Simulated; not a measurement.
Al2ZnSe4:
Space group I-4 (No. 82); a = 5.596 Å, b = 5.596 Å, c = 10.897 Å, α = 90.00°, β = 90.00°, γ = 90.00°

```json
[
 {"atom": "Al", "site": "2d", "symmetry": "-4..", "x": "0.5000", "y": "0.0000", "z": "0.2500"},
 {"atom": "Al", "site": "2b", "symmetry": "-4..", "x": "0.0000", "y": "0.0000", "z": "0.5000"},
 {"atom": "Zn", "site": "2a", "symmetry": "-4..", "x": "0.0000", "y": "0.0000", "z": "0.0000"},
 {"atom": "Se", "site": "8g", "symmetry": "1", "x": "0.2385", "y": "0.2493", "z": "0.3686"}
]
```
(The calculation used a cell of 7 atoms; values per cell refer to that cell.)

Relaxed at zero pressure with plane-wave PAW HSE06.

Question: The volume is lowered by 9 % and shape and atoms relax at that volume. What pressure results, and how do the axes share the change?

Answer: 4.8 GPa; a -3.3 %, b -3.3 %, c -2.8 %; the energy rises by 30 meV/atom.

Question: The gap sampled on the k-mesh is 3.27 eV before. And after?

Answer: 3.44 eV.

Question: Give the new structure.

Answer: 
Space group I-4 (No. 82); a = b = 5.413 Å, c = 10.595 Å, α = β = γ = 90.00°

| atom | site | symmetry | x | y | z |
|---|---|---|---|---|---|
| Al | 2d | -4.. | 0.5000 | 0.0000 | 0.2500 |
| Al | 2b | -4.. | 0.0000 | 0.0000 | 0.5000 |
| Zn | 2a | -4.. | 0.0000 | 0.0000 | 0.0000 |
| Se | 8g | 1 | 0.2293 | 0.2604 | 0.3645 |

The phase is kept; no other phase was compared at this pressure.

The workflow started from a Materials Project entry (that database holds measured and hypothetical structures alike); the Crystallography Open Database files this formula in space group No. 82, but the cells were not matched. Its standing as an ambient phase is unchecked. The cell was relaxed with HSE06 under the symmetry of its start; its stability against distortions is not shown here. Spin–orbit coupling is left out wherever it is not named.

Potentials: the later of the program's two PAW sets.
